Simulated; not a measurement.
Here is the system:

IrPtN2:
Space group R-3m, hexagonal axes (No. 166); a = b = 2.927 Å, c = 18.634 Å, α = β = 90.00°, γ = 120.00°

```tsv
atom	site	symmetry	x	y	z
Ir	3b	-3m	0.0000	0.0000	0.5000
Pt	3a	-3m	0.0000	0.0000	0.0000
N	6c	3m	0.0000	0.0000	0.1050
```
(The calculation used a cell of 4 atoms; values per cell refer to that cell.)

This is the PBEsol-relaxed structure.

### Question
All from PBEsol (plane waves, PAW), unless another level is named. Estimate the electronic character.

### Answer
metallic (no gap).

### Question
Give the density of states at the Fermi level.

### Answer
0.84 states/eV per atom (mean over ±0.08 eV).

### Question
And the formation energy from the elements (no fitted shifts)?

### Answer
0.51 eV/atom.

The start of the workflow was typed in or built on a structure type; neither database checked (COD, Materials Project) lists it. Whether it is the stable phase at ambient conditions was not checked. Symmetry was held in the PBEsol relaxation; whether a distortion lowers the energy is not shown. The workflow began spin-polarised and lost its moments. Its formation energy is positive at this level, so the cell may be metastable or incomplete. The references are the lowest solids computed at this level, not always the standard phases (solids in place of the gases). Spin–orbit coupling is left out wherever it is not named.

Potentials: the later of the program's two PAW sets.
